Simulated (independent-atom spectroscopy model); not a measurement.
# X-ray reflectivity of ZnO / Si

Simulated: specular X-ray reflectivity by Parratt recursion with Névot-Croce roughness and Henke factors; no beam divergence or background; θ is the grazing angle of incidence, not 2θ. Photon energy 8047.8 eV; layers from the top.

```
layer  density (g/cm³)  thickness (nm)  roughness of its top (nm)
  ZnO             5.02            13.8                       0.31
   Si             2.33       substrate                       0.61
```

(θ (°), log₁₀ R): (0.100, -0.01), (0.150, -0.01), (0.200, -0.02), (0.250, -0.07), (0.300, -0.21), (0.350, -0.57), (0.400, -1.33), (0.450, -2.20), (0.500, -1.82), (0.550, -1.77), (0.600, -1.98), (0.650, -2.44), (0.700, -3.05), (0.750, -2.91), (0.800, -2.68), (0.850, -2.67), (0.900, -2.87), (0.950, -3.25), (1.000, -3.68), (1.050, -3.56), (1.100, -3.35), (1.150, -3.32), (1.200, -3.46), (1.250, -3.76), (1.300, -4.11), (1.350, -4.10), (1.400, -3.91), (1.450, -3.86), (1.500, -3.95), (1.550, -4.17), (1.600, -4.45), (1.650, -4.53), (1.700, -4.40), (1.750, -4.33), (1.800, -4.38), (1.850, -4.53), (1.900, -4.75), (1.950, -4.87), (2.000, -4.83), (2.050, -4.77), (2.100, -4.78), (2.150, -4.89), (2.200, -5.05), (2.250, -5.18), (2.300, -5.20), (2.350, -5.17), (2.400, -5.17), (2.450, -5.24), (2.500, -5.36), (2.550, -5.48), (2.600, -5.53), (2.650, -5.53), (2.700, -5.54), (2.750, -5.59), (2.800, -5.68), (2.850, -5.77), (2.900, -5.84), (2.950, -5.87), (3.000, -5.89), (3.050, -5.93)

The reflectivity stays below one half from 0.35° on. Away from its ends the grid shows 7 minima deeper than 0.02 in log₁₀ R, and log₁₀ R is -5.9 at 3.05°.
